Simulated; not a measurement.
The relaxed structure here is a generated cell of SiNi: the first start was made by placing the elements on the sites of a structure type, and the end was not matched to a known phase here, so it may be hypothetical. Known forms of SiNi include space group No. 62.

A relaxed structure of SiNi. The numbers are results of r2SCAN (plane waves to 500 eV, PAW, scalar-relativistic), not measurements.

```cif
data_Ni2Si2
_chemical_formula_sum 'Si2 Ni2'
_space_group_name_H-M_alt 'P 1'
_space_group_IT_number 1
_cell_length_a 3.70198
_cell_length_b 3.70198
_cell_length_c 4.83770
_cell_angle_alpha 90.000
_cell_angle_beta 90.000
_cell_angle_gamma 90.000
loop_
_space_group_symop_operation_xyz
  'x, y, z'
loop_
_atom_site_label
_atom_site_type_symbol
_atom_site_fract_x
_atom_site_fract_y
_atom_site_fract_z
_atom_site_occupancy
Si1 Si 0.00000 0.50000 0.00000 1
Si2 Si 0.50000 0.00000 0.50000 1
Ni1 Ni 0.00000 0.00000 0.25000 1
Ni2 Ni 0.00000 0.00000 0.75000 1
```

**Question.** Find the space group and the Wyckoff positions (tolerance 0.01 Å).

**Answer.** Space group P4₂/mmc (No. 131); a = b = 3.702 Å, c = 4.838 Å, α = β = γ = 90.00°

```json
[
 {"atom": "Si", "site": "2c", "symmetry": "mmm.", "x": "0.0000", "y": "0.5000", "z": "0.0000"},
 {"atom": "Ni", "site": "2e", "symmetry": "-4m2", "x": "0.0000", "y": "0.0000", "z": "0.2500"}
]
```

This is the AFLOW prototype AB_tP4_131_c_e (B17, as in PtS).

**Question.** Give the shortest distances between elements (the closest pairs, up to four, under 3.6 Å).

**Answer.** Ni–Si 2.21 Å; Ni–Ni 2.42 Å; Si–Si 3.56 Å.

Volume per atom: 16.57 Å³
Band gap: no gap (metallic)
Density of states at the Fermi level: about 0.41 states/eV/atom (0.05 eV Fermi–Dirac broadening, 13×13×10 k-mesh)
Magnetic moment: zero (the starting moments vanished)

No spin polarisation in the result: the starting moments vanished. A magnetic state may lie lower.

The run could not lose the symmetry of its start: the end is stationary, and may be a saddle point rather than a minimum.

All atoms sit on sites fixed by symmetry, so only the cell could relax.
